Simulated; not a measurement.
In DFT-r²SCAN with PAW potentials, B6P in the trigonal phase (R-3m; B on 18h, B on 18h, P on 6c) relaxes to a = 5.980 Å, c = 11.828 Å. Against the elements it lies at -0.33 eV/atom, with no fitted shifts.

The Kohn–Sham gap is 2.67 eV (indirect). The valence maximum lies at T and the conduction minimum at L (3 equivalent valleys). The screened hybrid HSE06 puts the gap at 3.22 eV. The electron mass is 0.18, 0.52, 1.0 mₑ (principal values). The hole mass is 0.32, 1.0, 1.0 mₑ (principal values).

The bulk modulus is 206 GPa. Bader charges are B +0.13, P -0.79 e.

The first step of the workflow began from a Materials Project structure, measured or hypothetical; the Crystallography Open Database copy checked does not list it. Its standing as an ambient phase is unchecked. Symmetry was held in the r²SCAN relaxation; whether a distortion lowers the energy is not shown. The references are the lowest solids computed at this level, not always the standard phases.

Potentials: the later of the program's two PAW sets.
